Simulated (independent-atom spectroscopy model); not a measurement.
Calculated thin-foil intensities (RBEB ionisation, xraylib yields and rates) for an ideal detector. Only a fixed set of main lines is modelled (Kα, Kβ; from Sc Lℓ, Lη, Lα, Lβ1-4,6,15, Lγ1-3; from Gd Mα and Mβ, which are rough), and Siegbahn partners within 80 eV are merged at their weighted mean. Lines under 0.5 % are left out. Conditions: 200 keV beam, spectrum up to 10 keV.

Problem. Every element of the compound shows at least one peak. Which elements are present, and in what ratio?

```
energy (keV)  relative intensity
       0.395                 3.0
       0.401                 1.1
       0.452                 7.4
       0.458                 2.7
       0.525               100.0
       0.529                 1.0
       1.041                23.0
       1.740                55.8
       1.836                 1.5
       4.509                33.6
       4.932                 4.4
```

In this model the signal per atom, relative to the largest, is 1.00 for the peak at 4.509, 0.497 for the peak at 0.525, 0.684 for the peak at 1.041, 0.832 for the peak at 1.740.

Solution. NaTiSi₂O₆. Assignments: 0.395 Ti Lℓ, 0.401 Ti Lη, 0.452 Ti Lα1,2, 0.458 Ti Lβ1, 0.525 O Kα1,2, 0.529 Ti Lβ3,4, 1.041 Na Kα1,2, 1.740 Si Kα1,2, 1.836 Si Kβ1,3, 4.509 Ti Kα1,2, 4.932 Ti Kβ1,3. Intensity over signal per atom gives Ti 33.6/1.00 ≈ 34, O 100.0/0.497 ≈ 200, Na 23.0/0.684 ≈ 34, Si 55.8/0.832 ≈ 67, in the ratio 1 : 6 : 1 : 2.
